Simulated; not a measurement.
Level of theory: DFT PBE, scalar-relativistic, plane waves, PAW. Settings: cutoff 420 eV, Γ-centred meshes no coarser than 0.19 Å⁻¹ for metals and 0.3 Å⁻¹ for insulators (2π included), Gaussian smearing.

Temperature and zero-point effects are left out. Only the structures computed here compete, so a lower one can exist. For metals, differences of a few meV/atom aren't resolved. Spin–orbit coupling is left out. No run is spin-polarised.

Problem. Which of these relaxed structures of ReRu is the lowest in energy?
A.

```cif
data_structure
_symmetry_space_group_name_H-M 'R-3m:H'
_symmetry_Int_Tables_number 166
_cell_length_a 2.7312
_cell_length_b 2.7312
_cell_length_c 13.3826
_cell_angle_alpha 90.000
_cell_angle_beta 90.000
_cell_angle_gamma 120.000
_cell_volume 86.45
loop_
_atom_site_label
_atom_site_type_symbol
_atom_site_symmetry_multiplicity
_atom_site_Wyckoff_symbol
_atom_site_fract_x
_atom_site_fract_y
_atom_site_fract_z
_atom_site_occupancy
Re1 Re 3 a 0.00000 0.00000 0.00000 1
Ru1 Ru 3 b 0.33333 0.66667 0.16667 1
```

B.

```cif
data_structure
_symmetry_space_group_name_H-M 'Pmma'
_symmetry_Int_Tables_number 51
_cell_length_a 4.3627
_cell_length_b 2.7588
_cell_length_c 4.7562
_cell_angle_alpha 90.000
_cell_angle_beta 90.000
_cell_angle_gamma 90.000
_cell_volume 57.24
loop_
_atom_site_label
_atom_site_type_symbol
_atom_site_symmetry_multiplicity
_atom_site_Wyckoff_symbol
_atom_site_fract_x
_atom_site_fract_y
_atom_site_fract_z
_atom_site_occupancy
Re1 Re 2 e 0.75000 0.00000 0.66722 1
Ru1 Ru 2 f 0.75000 0.50000 0.17345 1
```

C.

```cif
data_structure
_symmetry_space_group_name_H-M 'P4/mmm'
_symmetry_Int_Tables_number 123
_cell_length_a 2.7294
_cell_length_b 2.7294
_cell_length_c 3.8566
_cell_angle_alpha 90.000
_cell_angle_beta 90.000
_cell_angle_gamma 90.000
_cell_volume 28.73
loop_
_atom_site_label
_atom_site_type_symbol
_atom_site_symmetry_multiplicity
_atom_site_Wyckoff_symbol
_atom_site_fract_x
_atom_site_fract_y
_atom_site_fract_z
_atom_site_occupancy
Re1 Re 1 d 0.50000 0.50000 0.50000 1
Ru1 Ru 1 a 0.00000 0.00000 0.00000 1
```

Solution. B. The Pmma (No. 51) one; the nearest of the others lies 109 meV/atom higher.

Cost: 5 of the runs behind this (PBE cell relaxation; inputs of 2 to 4 atoms) needed 22 s to 2.7 min of wall time each (median 63 s), on 1 to 2 threads of various AMD EPYC and Arm Neoverse processors. Launch command of the longest: `dft run input.yaml --threads 1 --pin off --max-ram 2560MiB --backend cpu --events-out ev --progress --plain --runs-dir out`. The hosts were shared, and the program was a development build.
